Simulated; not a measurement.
HfSO:
```cif
data_Hf4O4S4
_chemical_formula_sum 'Hf4 S4 O4'
_space_group_name_H-M_alt 'P 1'
_space_group_IT_number 1
_cell_length_a 5.64535
_cell_length_b 5.64535
_cell_length_c 5.64535
_cell_angle_alpha 90.000
_cell_angle_beta 90.000
_cell_angle_gamma 90.000
loop_
_space_group_symop_operation_xyz
  'x, y, z'
loop_
_atom_site_label
_atom_site_type_symbol
_atom_site_fract_x
_atom_site_fract_y
_atom_site_fract_z
_atom_site_occupancy
Hf1 Hf 0.68004 0.81996 0.18004 1
Hf2 Hf 0.81996 0.18004 0.68004 1
Hf3 Hf 0.18004 0.68004 0.81996 1
Hf4 Hf 0.31996 0.31996 0.31996 1
S1 S 0.91753 0.41753 0.08247 1
S2 S 0.58247 0.58247 0.58247 1
S3 S 0.41753 0.08247 0.91753 1
S4 S 0.08247 0.91753 0.41753 1
O1 O 0.40573 0.59427 0.09427 1
O2 O 0.09427 0.40573 0.59427 1
O3 O 0.90573 0.90573 0.90573 1
O4 O 0.59427 0.09427 0.40573 1
```

Relaxed with PBEsol.

Question: Decompose the optical modes at the zone centre into irreducible representations, and say which are infrared and Raman allowed.

Answer: Point group 23: Γ_opt = 3A + 3E + 8T. Infrared: T. Raman: A, E, T.

Question: Assign frequencies (DFPT, the unnamed program at the PBEsol level (PAW); without the LO–TO term).

Answer: E 104, A 123, T 130, T 189, T 230, A 244, T 252, E 257, T 275, A 305, T 352, E 520, T 528, T 596 cm⁻¹.

Space group P2_13. The workflow started from a Materials Project entry (that database holds measured and hypothetical structures alike); the Crystallography Open Database copy checked does not list it. Its standing as an ambient phase is unchecked. Symmetry was held in the PBEsol relaxation; phonons on a q-mesh show no instability. No spin polarisation was allowed. Scalar-relativistic: spin–orbit coupling is off unless named, which matters more the heavier the elements.

Potentials: the later of the program's two PAW sets.
